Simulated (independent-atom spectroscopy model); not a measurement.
Angle-resolved photoemission from 2.2 nm WS₂ on SrTiO₃

Calculated: angle-resolved photoelectron peak ratio of a uniform film on a substrate, with effective attenuation lengths from TPP-2M inelastic mean free paths (nominal band gaps) corrected for elastic scattering by the single-scattering albedo, Dirac-Hartree-Slater cross sections, magic-angle geometry in the dipole approximation. Angles are from the surface normal. Film WS₂ (6.9 g/cm³) on SrTiO₃ (5.12 g/cm³), photon energy 1253.6 eV, peaks W 4d5/2 (film) and O 1s (substrate).

Attenuation lengths: 1.57 nm for the film peak in the film, 1.21 nm for the substrate peak in the film and 1.25 nm in the substrate.

The ratio is R = R∞·[1 − exp(−d/(L_f cos θ))]/exp(−d/(L_s cos θ)), with L_f and L_s the first two lengths and R∞ = 1.176 the ratio of the bulk signals, which holds the third.

| emission angle (°) | film/substrate ratio |
| --- | --- |
| 0 | 5.46 |
| 10 | 5.65 |
| 20 | 6.30 |
| 30 | 7.69 |
| 40 | 10.6 |
| 45 | 13.3 |
| 50 | 17.6 |
| 55 | 25.5 |
